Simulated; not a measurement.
Formation energies at 0 K from r²SCAN (plane waves, PAW), against the elements in the same set-up, with no fitted corrections:

```json
[
 {"phase": "TiAl3, I4/mmm (Al on 2b, Al on 4d, Ti on 2a)", "ΔH_f (eV/atom)": "-0.433"},
 {"phase": "TiAl, L1₀ or tetragonal B2", "ΔH_f (eV/atom)": "-0.445"},
 {"phase": "Ti3Al, P6_3/mmc (Ti on 6h, Al on 2c)", "ΔH_f (eV/atom)": "-0.297"},
 {"phase": "TiAl2, Cmmm (Al on 2a, Al on 4j, Ti on 4i, Al on 2c)", "ΔH_f (eV/atom)": "-0.469"}
]
```

Q: Is TiAl2, Cmmm (Al on 2a, Al on 4j, Ti on 4i, Al on 2c) stable against these phases and the elements?

A: The lowest competing mixture is 0.67 TiAl3 + 0.33 TiAl (fractions of atoms) at -0.437 eV/atom, so it lies 32 meV/atom below it and is stable within this set, which lacks the rival I4₁/amd (HfGa2-type) form of TiAl2. The full set behind this holds at least three quarters of the ordered compounds of these elements in the selection from the Crystallography Open Database that was checked; others could change the result.

Standing as an ambient phase not checked: TiAl2, Cmmm (Al on 2a, Al on 4j, Ti on 4i, Al on 2c). All cells were relaxed under the symmetry of their starts (and spin orders); stability against distortions was not tested throughout. Rows with no word on spin ran without spin polarisation.

Potentials: the later of the program's two PAW sets.

Formation energies count from the lowest solids of the elements computed at the same level: fcc Al and the ω phase of Ti (P6/mmm), not the hcp Ti of ambient conditions.
